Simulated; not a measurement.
Starting cell, Mg$_{2}$Si (antifluorite type, space group Fm-3m):

```
Mg2Si
1.0
    0.00000     3.18242     3.18242
    3.18242     0.00000     3.18242
    3.18242     3.18242     0.00000
Si Mg
1 2
Direct
  0.00000   0.00000   0.00000
  0.25000   0.25000   0.25000
  0.75000   0.75000   0.75000
```

Scan: atom 1 (Si, nearest neighbour Mg at 2.756 Å; its periodic images, 4.5 Å or more away, move with it) is displaced along Cartesian [110], direction (0.707, 0.707, 0.000) in Cartesian axes, by s. The other atoms stay.

Level of theory: PBE (plane waves to 420 eV, PAW, scalar-relativistic). k mesh 7×7×7 (Γ-centred), Fermi-Dirac smearing 0.05 eV. F∥ is the force on the atom along that direction. Mg2Si was relaxed with its symmetry unable to fall.

```
s (Å)   F∥ (eV/Å)
------  ---------
-0.550      3.646
-0.440      2.654
-0.330      1.826
-0.220      1.136
-0.110      0.543
0.000       0.000
0.110      -0.543
0.220      -1.136
0.330      -1.826
0.440      -2.654
0.550      -3.646
```

Problem. What is the force constant k = d²E/ds² of this move at s = 0?

Solution. 4.86 eV/Å². The forces along the line at the two nearest points give (0.543 − (-0.543)) / (2·0.110) = 4.94 eV/Å²; the next pair corrects for the finite step.

(For displaced atoms, the force is minus the slope of the energy, and its curvature is a force constant, which sets phonon frequencies.)
